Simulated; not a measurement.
The relaxed structure here is a generated cell of TiSi2: the first start was made by placing the elements on the sites of a structure type, and the end was not matched to a known phase here, so it may be hypothetical. Known forms of TiSi2 include space group No. 63, 70.

A relaxed structure of TiSi2. Space group Pn-3m (No. 224), AFLOW prototype A2B_cP6_224_b_a (C3, as in Cu2O). These are PBE (plane waves to 420 eV, PAW, scalar-relativistic) values and carry that method's errors.

```cif
data_Si4Ti2
_chemical_formula_sum 'Si4 Ti2'
_space_group_name_H-M_alt 'P 1'
_space_group_IT_number 1
_cell_length_a 5.64298
_cell_length_b 5.64298
_cell_length_c 5.64298
_cell_angle_alpha 90.000
_cell_angle_beta 90.000
_cell_angle_gamma 90.000
loop_
_space_group_symop_operation_xyz
  'x, y, z'
loop_
_atom_site_label
_atom_site_type_symbol
_atom_site_fract_x
_atom_site_fract_y
_atom_site_fract_z
_atom_site_occupancy
Si1 Si 0.75000 0.75000 0.75000 1
Si2 Si 0.75000 0.25000 0.25000 1
Si3 Si 0.25000 0.75000 0.25000 1
Si4 Si 0.25000 0.25000 0.75000 1
Ti1 Ti 0.00000 0.00000 0.00000 1
Ti2 Ti 0.50000 0.50000 0.50000 1
```

```yaml
volume_per_atom: 29.95 Å³
density: 1.92 g/cm³
band_gap: zero (metallic)
Density of states at the Fermi level: about 0.84 states/eV/atom (0.05 eV Fermi–Dirac broadening, 8×8×8 k-mesh)
shortest_distances: Si–Ti 2.44 Å
k-mesh: 8×8×8
```

Band energies at high-symmetry points (eV from the Fermi level; labels of this space group; no spin-orbit coupling), from −5 eV up to 1.0 eV:

```tsv
point	energies
Γ	-2.38 -2.15 -2.15 -0.81 -0.81 -0.81 0.77 0.77 0.77 0.80 0.80
X	-1.58 -1.58 -1.23 -1.23 -0.85 -0.85 -0.80 -0.80 0.15 0.15 0.94 0.94
M	-1.65 -1.65 -1.48 -1.48 -0.83 -0.83 -0.81 -0.81 0.33 0.33 0.63 0.63
R	-2.90 -2.16 -2.16 -2.16 -0.72 -0.72 -0.72 0.08 0.08 0.91 0.91
```

No spin polarisation in the result. A magnetic state may lie lower.

The run could not lower the symmetry of its start; a shaken copy of this end point relaxes with PBE to P1 (No. 1), 1.65 eV/atom lower.
